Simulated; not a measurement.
Input file for the program:

Input:
```yaml
crystal:
  lattice:
    - [1.8867006108, 1.0892871055, 6.1650165695]
    - [-1.8867006108, 1.0892871055, 6.1650165695]
    - [0.0, -2.1785742111, 6.1650165695]
  atoms:
    - { symbol: Al, position: [0.984498285, 0.984498285, 0.984498285] }
    - { symbol: N, position: [0.8816402925, 0.8816402925, 0.8816402925] }
    - { symbol: Sn, position: [0.5113934298, 0.5113934298, 0.5113934298] }
    - { symbol: Si, position: [0.3724349928, 0.3724349928, 0.3724349928] }
kpoints:
  mp_grid: { grid: [13, 13, 13] }
hamiltonian:
  xc: r2scan
  pseudopotentials: { paw: { folder: ./paw }, kind: paw }
scf:
  occupations: { method: gaussian, width: 0.05 }
checkpoint: { read: metal.run }
output: { write_density: true, elf: true, volumetric_format: npy }
basis: { fft_grid_basis: typed }
```

Output (shortened):

```
Pseudopotential: Al, paw, valence charge 3
Pseudopotential: N, paw, valence charge 5
Pseudopotential: Sn, paw, valence charge 14
Pseudopotential: Si, paw, valence charge 4
Functional definition: r2SCAN
Crystal: 4 atoms, lattice volume = 76.021 Å³
Basis set: ecut = 500 eV, 1901 PW (Γ), exchange–correlation on 192×192×192 points (64 copies of the dense FFT grid, shifted against one another)
Bands: 21, of which v1, the nominal top of the filled ones, is band 13 counted from 1 (12 counted from 0)
Symmetry: 6 space group operations
Space group: R3m (ITA 160), of the structure as read, at distance tolerance 4.2e-5 Å
k-points: 231 of 2197 (time reversal used)
Stability of the state it starts from, as read at its close in the unpolarized treatment …
iter 1 solved again at ethr=2.26e-7 eV; its pass at ethr=3.10e-3 eV (dr2=5.89e-5 eV) is discarded
SCF iter   1: F=—  HF=-7602.062082 eV  |F-HF|=—  |Δ(HF+E_count)|=         —  Δρ=5.91e-7  dr2=2.28e-10  dr2_τ=9.43e-12  ethr=2.26e-7  ⟨swp⟩=3.7  Hψ=43799  notcnv=0
preconditioner: auto → Kerker (q_TF=auto, 2.282 Å⁻¹)
SCF iter   2: F=-7602.062082 eV  HF=-7602.062082 eV  |F-HF|=1.09e-11  |Δ(HF+E_count)|=   1.72e-8  Δρ=2.43e-7  dr2=3.34e-11  dr2_τ=8.77e-12  ethr=1.00e-12  ⟨swp⟩=7.5  Hψ=22862  notcnv=0
SCF 1 converged in 2 iterations: F = -7602.062082 eV  dr2 = 3.34e-11
SCF converged after 2 iterations
Free energy (F): -7602.062082 eV
Harris-Foulkes:  -7602.062082 eV  (|F-HF|=1.09e-11)
Internal energy: -7602.060628 eV  (E = F + TS)
E sigma→0 (E₀):  -7602.061355 eV
Entropy (-TS):   -0.001454 eV (-0.363 meV/atom)
Fermi energy:    7.854759 eV
--- Per-component energies (eV) ---
  E_band       = -126.141223
  E_kinetic    = 355.801861
  E_local      = -1835.613005  (includes V_loc(G=0)·N_el)
  E_nonlocal   = 212.624760
  E_hartree    = 867.781806
  E_xc         = -259.996062
  E_vxc        = -247.609519  (∫ρ·V_xc dr)
  E_paw        = -5518.319034  (= ΣΔE_a)
  E_vpaw       = -360.254497  (= ΣTr[D̂ρ^β])
  E_aug_tail   = 0.000120  (compensation charges beyond the density's cutoff)
  E_vtau       = 13.345575  (kinetic-family band-sum trace: ∫τ·v_τ [+ j·A + Jᵃ·Aᵃ] dr)
  E_ewald      = -1424.910289
  E_core_change = 0.569215  (= ΣΔE_core)
  E_smearing   = -0.001454  (= −TS)
  E_closure    =  0.000000  (closes the sum)
  Σ components = -7602.062082   (vs F -7602.062082, Δ=0.00e0)
  [band-id]    e_kinetic+e_local+e_nonlocal+2·e_hartree+e_vxc+e_vpaw+e_augmentation_tail+e_vtau = -126.141094   (vs E_band -126.141223, Δ=1.29e-4)
--- Band table (eV; the first three rows and the last of 231) ---
  k-point 0: bands = ["-15.2218", "-15.2079", "-15.2079", "-15.1199", "-15.1199", "-8.9751", "-2.1846", "-0.0029", "4.2262", "4.2262", "5.0676", "5.9161", "9.0595", "9.0595", "12.0479", "12.0479", "12.3145", "12.9238", "12.9238", "13.4994", "15.4715"]
  k-point 1: bands = ["-15.2269", "-15.2043", "-15.2032", "-15.1216", "-15.1201", "-8.9311", "-2.1312", "0.0455", "3.6499", "4.1603", "5.5454", "5.9775", "8.4954", "8.8788", "11.7040", "12.1576", "12.3883", "12.9017", "13.2259", "13.8931", "15.7488"]
  k-point 2: bands = ["-15.2380", "-15.1945", "-15.1934", "-15.1264", "-15.1208", "-8.8047", "-1.9795", "0.1703", "2.8797", "3.9858", "5.5700", "6.5491", "7.4234", "8.4713", "11.0863", "12.0145", "12.4387", "13.1422", "13.9950", "14.7881", "15.9163"]
  k-point 230: bands = ["-15.2268", "-15.2043", "-15.2030", "-15.1216", "-15.1201", "-8.9059", "-2.6670", "1.2948", "3.3733", "4.1669", "4.2139", "7.5463", "8.2746", "8.6938", "10.4796", "12.2248", "12.6495", "13.2901", "13.7462", "13.8469", "15.4874"]
```

Cost: about 70 core-seconds (a rough figure) on shared cores.

The start of the workflow was typed in or built on a structure type; neither database checked (COD, Materials Project) lists it. Its standing as an ambient phase is unchecked. The r²SCAN relaxation kept the symmetry of its start; its stability against distortions is not shown here. Its formation energy is positive at this level, so the cell may be metastable or incomplete. Spin–orbit coupling is left out wherever it is not named.

Potentials: the earlier of the program's two PAW sets. The files were generated under PBE; for other functionals the program regenerates the frozen cores, and for LDA and PBEsol the local potential too.

The program is a plane-wave DFT code.
